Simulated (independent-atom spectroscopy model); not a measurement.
Calculated: specular X-ray reflectivity by Parratt recursion with Névot-Croce roughness and Henke factors; no beam divergence or background; θ is the grazing angle of incidence, not 2θ. Photon energy 6930.3 eV (λ = 1.7890 Å).

Q: A film of CoSi₂ lies on GaN (density 6.15 g/cm³, roughness 0.67 nm). What thickness, density and surface roughness give this curve?

| θ (°) | log₁₀ R |
| --- | --- |
| 0.09 | -0.01 |
| 0.13 | -0.01 |
| 0.17 | -0.01 |
| 0.21 | -0.02 |
| 0.25 | -0.02 |
| 0.29 | -0.04 |
| 0.33 | -0.08 |
| 0.37 | -0.81 |
| 0.41 | -1.08 |
| 0.45 | -1.26 |
| 0.49 | -1.28 |
| 0.53 | -2.06 |
| 0.57 | -1.90 |
| 0.61 | -1.80 |
| 0.65 | -2.23 |
| 0.69 | -2.56 |
| 0.73 | -2.25 |
| 0.77 | -2.35 |
| 0.81 | -2.81 |
| 0.85 | -2.82 |
| 0.89 | -2.62 |
| 0.93 | -2.77 |
| 0.97 | -3.18 |
| 1.01 | -3.10 |
| 1.05 | -2.94 |
| 1.09 | -3.10 |
| 1.13 | -3.45 |
| 1.17 | -3.35 |
| 1.21 | -3.22 |
| 1.25 | -3.37 |
| 1.29 | -3.66 |
| 1.33 | -3.59 |
| 1.37 | -3.47 |
| 1.41 | -3.59 |
| 1.45 | -3.85 |
| 1.49 | -3.80 |
| 1.53 | -3.69 |
| 1.57 | -3.79 |
| 1.61 | -4.01 |
| 1.65 | -4.00 |
| 1.69 | -3.89 |
| 1.73 | -3.97 |
| 1.77 | -4.16 |
| 1.81 | -4.17 |
| 1.85 | -4.08 |
| 1.89 | -4.13 |
| 1.93 | -4.29 |
| 1.97 | -4.33 |
| 2.01 | -4.26 |
| 2.05 | -4.29 |
| 2.09 | -4.42 |
| 2.13 | -4.47 |
| 2.17 | -4.42 |
| 2.21 | -4.43 |
| 2.25 | -4.54 |
| 2.29 | -4.60 |
| 2.33 | -4.57 |
| 2.37 | -4.57 |
| 2.41 | -4.65 |
| 2.45 | -4.72 |

A: The curve was made with thickness 30.7 nm, density 4.45 g/cm³ and roughness 0.13 nm. In a fit the fringe spacing fixes the thickness, the fringe contrast the density (the film is lighter than the substrate, whose critical angle can dominate), and the decay at high angle the roughness. Three successive clear minima on this grid, from 1.97° to 2.29°, give λ/(2Δsin θ) ≈ 32 nm without a refraction correction.
